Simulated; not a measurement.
W₂C (CdI2 type, space group P-3m1)

```
W2C
1.0
    3.03475     0.00000     0.00000
   -1.51737     2.62817     0.00000
    0.00000     0.00000     4.65634
C W
1 2
Direct
  0.00000   0.00000   0.00000
  0.33333   0.66667   0.25517
  0.66667   0.33333   0.74483
```

The slice is a (1 -1 0 0) plane (indices of the conventional cell) through the point (0.333, 0.667, 0.255) (fractional), spanned by u = [110] and v = [001] in vectors of this cell: u (3.03 Å) and v (4.66 Å, at 90° to u). It covers one period; positions are fractions (u, v).

Computed with PBE-D3(BJ) (plane waves to 420 eV, PAW, scalar-relativistic). k mesh 18×18×10. Near the nuclei the fields are pseudised (PAW); where an atom keeps semicore shells as valence, they peak there. Spin-orbit coupling is left out, though W is heavy. W2C is run without spin polarisation. W2C was placed on the CdI2 prototype, with C on the Cd site and W on the I site; this ordered structure has been reported for the carbide, as have other arrangements of its carbon. W2C was relaxed with its symmetry unable to fall.

Three fields on this plane, each scaled to ten steps between its own extremes (0 low, 9 high; the total valence density on a logarithmic scale, the potential cut 8 eV below its top; x marks points blanked near nuclei; v = 0 in the bottom row):

Map A
```
|xxxxx2124212xxxx|
|xxxxx1145411xxxx|
|xxxx213676312xxx|
|xxx21368986312xx|
|2111258999852111|
|0002478xxx874200|
|00135678x8765310|
|1123445555544321|
|1122222222222221|
|1111111222111111|
|2221001232100122|
|4321012xxx210123|
|65421123x3211245|
|7753111222111357|
|8875311111113578|
|8776421000124677|
|5566543212345665|
|2234454444454432|
|2211245555542112|
|xxx21245654212xx|
|xxxx212454212xxx|
|xxxxx1135311xxxx|
|xxxxx2124212xxxx|
|xxxxx2023202xxxx|
```

Map B
```
|xxxxx7432347xxxx|
|xxxxx6433346xxxx|
|xxxx854444458xxx|
|xxx86555555568xx|
|7765555666555567|
|3333456xxx654333|
|11223567x7653221|
|0012346777643210|
|0001346777643100|
|0001356888653100|
|0012357999753210|
|0012358xxx853210|
|11123579x9753211|
|1112346787643211|
|1122234555432221|
|2222223333322222|
|2222222222222222|
|4433221111122334|
|7764321111123467|
|xxx85321112358xx|
|xxxx842111248xxx|
|xxxxx6311136xxxx|
|xxxxx7321237xxxx|
|xxxxx8422248xxxx|
```

Map C
```
|xxxxx0045400xxxx|
|xxxxx0046400xxxx|
|xxxx002555200xxx|
|xxx00034543000xx|
|0000133333331000|
|0013443xxx344310|
|55555421x1245555|
|7776530000035677|
|8876410000014678|
|8875200000002578|
|8864000000000468|
|8863000xxx000368|
|98740000x0000478|
|9975100000001579|
|9986400000004689|
|9987641000146789|
|6677665444566776|
|1124567777765421|
|0000257888752000|
|xxx00268986200xx|
|xxxx004787400xxx|
|xxxxx0167610xxxx|
|xxxxx0046400xxxx|
|xxxxx0045400xxxx|
```

Q: Assign the maps to these fields: electron localisation function (ELF); valence electron density; electrostatic potential energy of an electron, from the cell's mean.

A: A is the electron localisation function (ELF); B is the valence electron density; C is the electrostatic potential energy of an electron, from the cell's mean.
